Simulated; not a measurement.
### Question
ZrMo2 (cubic Laves (MgCu2 type), Fd-3m) is relaxed with PBE in a plane-wave PAW code. What lattice parameters of the conventional cell result?

### Answer
a = 7.611 Å.

The workflow started from a Materials Project entry (that database holds measured and hypothetical structures alike); the Crystallography Open Database files this formula in space group No. 227, but the cells were not matched. Whether it is the stable phase at ambient conditions was not checked. The PBE relaxation kept the symmetry of its start; its stability against distortions is not shown here. The run is not spin-polarised.

Potentials: the later of the program's two PAW sets.
